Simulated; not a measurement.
YSi₂Pd₂:
Space group I4/mmm (No. 139); a = 4.153 Å, b = 4.153 Å, c = 9.983 Å, α = 90.00°, β = 90.00°, γ = 90.00°

| atom | site | symmetry | x | y | z |
|---|---|---|---|---|---|
| Y | 2a | 4/mmm | 0.0000 | 0.0000 | 0.0000 |
| Si | 4e | 4mm | 0.0000 | 0.0000 | 0.3832 |
| Pd | 4d | -4m2 | 0.0000 | 0.5000 | 0.2500 |
(The calculation used a cell of 5 atoms; values per cell refer to that cell.)

This is the PBE-relaxed structure.

Task: All from PBE (plane waves, PAW), unless another level is named. Estimate the electronic character.

Result: metallic (no gap).

Task: Predict the formation energy from the elements (no fitted shifts).

Result: -0.95 eV/atom.

Task: Predict the density of states at the Fermi level.

Result: 0.46 states/eV per atom (mean over ±0.08 eV).

The first step of the workflow began from a Materials Project structure, measured or hypothetical; the Crystallography Open Database files this formula in space group No. 139, but the cells were not matched. Its standing as an ambient phase is unchecked. Symmetry was held in the PBE relaxation; whether a distortion lowers the energy is not shown. The run is not spin-polarised. The references are the lowest solids computed at this level, not always the standard phases. Scalar-relativistic: spin–orbit coupling is off unless named, which matters more the heavier the elements.

Potentials: the earlier of the program's two PAW sets.
